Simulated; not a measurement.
## How far is this YbI2 from the hull?

Theory: DFT PBE, scalar-relativistic, plane waves, PAW. All cells share a 420 eV cutoff and Γ-centred k meshes spaced at most about 0.3 Å⁻¹ (2π included). No spin polarisation.

Energies over the elements count from the elements' standard structures at the same level, with no fitted energy shifts.

All energies are static (0 K, no zero-point motion). No dispersion correction is applied, so the spacing and binding between layers, chains or molecules are poorly described (P-6m2, P-3m1), and this can change margins and order among such cells. Spin–orbit coupling, which can matter for I, is left out. The reference form of I is held partly by dispersion forces, which this level lacks. The 4f shell of Yb is treated without a Hubbard U.

The competitors are the elements and 1 reference phase of this chemical system (from databases or known types: YbI2), relaxed at the same level; other known phases may be missing.

The candidate was reached from: NbS2 type (Amm2), changed on relaxing.

```
Yb I
1.0
     4.34412    0.00000    0.00000
    -2.17206    3.76212    0.00000
     0.00000    0.00000   12.23617
Yb I
1 2
Direct
  0.00000 0.00000 0.50000
  0.66667 0.33333 0.65939
  0.66667 0.33333 0.34061
```

Q: Is it stable, and against what?

A: Not the lowest form: another structure of the same formula lies lower. Its formation energy is -1.417 eV/atom. The lowest competing phase at this composition is this:

```tsv
phase	space group	source	share of atoms	ΔE_f (eV/atom)
YbI2	P-3m1 (No. 164)	Materials Project	1.0000	-1.518
```

The candidate lies 101 meV/atom above this phase. The candidate matches no cell in the subsets of the Crystallography Open Database and the Materials Project at hand. It is metastable at best. Checks: no imaginary mode on a 2×2×1 q mesh.
